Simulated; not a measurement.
Question: Free-standing sheets of CrS3Si, CrSiTe3-type layer and CrGe2N4, MA2Z4 (prismatic core, outer Z over the empty site)-type layer are relaxed with the unnamed program at the PBE level (PAW). Aligned at the vacuum level, what band offsets and what type of junction result?

Answer: CrS3Si: VBM -6.05, CBM -4.47 eV; CrGe2N4: VBM -5.75, CBM -5.65 eV. Valence offset 0.29 eV (CrGe2N4 higher), conduction offset 1.18 eV (CrGe2N4 lower): type I (straddling).

Mismatch of the primitive lattice constants: 5.895 against 2.964 Å, 98.9 %.

Natural alignment of Kohn–Sham levels: no interface dipole, strain or quasiparticle shift.

Spin orders computed, not proven ground states: CrS3Si, CrSiTe3-type layer antiferromagnetic. Began spin-polarised and lost the moments: CrGe2N4, MA2Z4 (prismatic core, outer Z over the empty site)-type layer. All cells were relaxed under the symmetry of their starts (and spin orders); stability against distortions was not tested throughout. Scalar-relativistic: spin–orbit coupling is off unless named, which matters more the heavier the elements. Constructed layers (a layer type filled with these elements): CrS3Si, CrSiTe3-type layer; CrGe2N4, MA2Z4 (prismatic core, outer Z over the empty site)-type layer.

Potentials: the later of the program's two PAW sets.

Edges and masses are those of Kohn–Sham bands, whose gap is no quasiparticle gap.
